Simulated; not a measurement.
CsCl:
```xyz
2
Lattice="0.0000 3.5031 3.5031 3.5031 0.0000 3.5031 3.5031 3.5031 0.0000" Properties=species:S:1:pos:R:3 pbc="T T T"
Cs     0.0000     0.0000     0.0000
Cl     3.5031     3.5031     3.5031
```

Tensor components refer to the Cartesian frame of this cell.

Question: Give the high-frequency dielectric tensor and the Born effective charge tensors of the independent atoms from DFPT, the unnamed program at the r²SCAN level (PAW).

Answer: 
ε∞:
```
2.32  0.00  0.00
0.00  2.32  0.00
0.00  0.00  2.32
```
Z* of atom 1 (Cs), rows: field, columns: displacement, in e:
```
1.23  0.00  0.00
0.00  1.23  0.00
0.00  0.00  1.23
```
Z* of atom 2 (Cl), rows: field, columns: displacement, in e:
```
-1.23   0.00   0.00
 0.00  -1.23   0.00
 0.00   0.00  -1.23
```

Static charges for comparison (Bader): Cs1 +0.86, Cl2 -0.86 e. Born charges measure polarisation by displacement and can exceed these by far.

Space group Fm-3m (rock salt). The workflow started from a Materials Project entry (that database holds measured and hypothetical structures alike); the Crystallography Open Database files this formula in space group No. 225, but the cells were not matched. It is not the phase usual at ambient conditions (space group No. 221). The cell was relaxed with r²SCAN under the symmetry of its start; whether a distortion lowers the energy is not shown. Spin–orbit coupling is left out wherever it is not named.

Potentials: the earlier of the program's two PAW sets.
